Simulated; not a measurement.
OsO4 on the (110) surface of CdTe, space group F-43m (No. 216) (top face towards +c; held atoms: 1, 2, 3, 4), one molecule per 61.9 Å². Starting structure (upright, lowest atom O over a bridge Cd-Cd site; the molecule's atoms stand last):

```
CELL_PARAMETERS angstrom
9.35838 0.00000 0.00000
0.00000 6.61737 0.00000
0.00000 0.00000 24.66529
ATOMIC_POSITIONS crystal
Cd 0.25000 0.50000 0.32434
Cd 0.75000 0.50000 0.32434
Te 0.50000 0.25000 0.32434
Te 0.00000 0.25000 0.32434
Cd 0.50000 0.05097 0.42688
Cd 0.00000 0.05097 0.42688
Te 0.75000 0.79661 0.41060
Te 0.25000 0.79661 0.41060
Cd 0.75000 0.47477 0.48612
Cd 0.25000 0.47477 0.48612
Te 0.00000 0.28161 0.52318
Te 0.50000 0.28161 0.52318
Os 0.13047 0.36992 0.65264
O 0.20461 0.55443 0.69290
O 0.00000 0.47477 0.61238
O 0.05633 0.18541 0.69290
O 0.26094 0.26508 0.61238
```

These are results of DFT PBE, scalar-relativistic, plane waves, PAW, not measurements. Settings: cutoff 420 eV, Γ-centred mesh 2×3×1 on the computed 17-atom cell, Gaussian smearing of 0.05 eV; no spin polarisation. The cell repeats along c with a dipole correction in the vacuum.

E_ads is per molecule, from the clean relaxed slab and the free relaxed molecule; negative means bound; no zero-point or thermal terms, forces under 0.04 eV/Å, and the free molecule is spin-polarised where open-shell. Heights count from the highest slab atom.

Problem. What does it relax to?

Solution. E_ads = -0.04 eV; the molecule stays whole. Final structure after 11 steps:

```xyz
17
Lattice="9.3584 0.0000 0.0000 0.0000 6.6174 0.0000 0.0000 0.0000 24.6653" Properties=species:S:1:pos:R:3 pbc="T T T"
Cd    2.3396    3.3087    8.0000
Cd    7.0188    3.3087    8.0000
Te    4.6792    1.6543    8.0000
Te    0.0000    1.6543    8.0000
Cd    4.6857    0.3456   10.5352
Cd    0.0054    0.3273   10.5274
Te    7.0194    5.2729   10.1276
Te    2.3495    5.2738   10.1254
Cd    7.0138    3.1482   11.9942
Cd    2.3501    3.1460   11.9887
Te    0.0033    1.8718   12.8907
Te    4.6814    1.8638   12.9134
Os    1.1454    2.5711   17.1593
O     2.1174    3.8201   17.8156
O    -0.2212    3.2546   16.3817
O     0.6332    1.5171   18.4086
O     2.0480    1.6933   15.9957
```

Each end is the local minimum that its start leads to. This functional has no dispersion correction, so weak binding is underestimated.

Cost: 6 runs of about 59 core-minutes in all, on Intel Xeon Platinum 8488C (Sapphire Rapids) (shared hosts).